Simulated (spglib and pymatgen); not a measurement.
Space group Pm-3m (No. 221); a = b = c = 3.987 Å, α = β = γ = 90.00°

| atom | site | symmetry | x | y | z |
|---|---|---|---|---|---|
| Sr | 1b | m-3m | 0.5000 | 0.5000 | 0.5000 |
| Ru | 1a | m-3m | 0.0000 | 0.0000 | 0.0000 |
| O | 3d | 4/mm.m | 0.0000 | 0.0000 | 0.5000 |

**Question.** List all atoms of the conventional cell.

**Answer.** 5 atoms, in fractional coordinates:

```csv
atom,x,y,z
Sr,0.5000,0.5000,0.5000
Ru,0.0000,0.0000,0.0000
O,0.0000,0.0000,0.5000
O,0.0000,0.5000,0.0000
O,0.5000,0.0000,0.0000
```

Coordinates from mp-4346 of the Materials Project (computed, not measured). (spglib and pymatgen; tolerance 0.01 Å.)
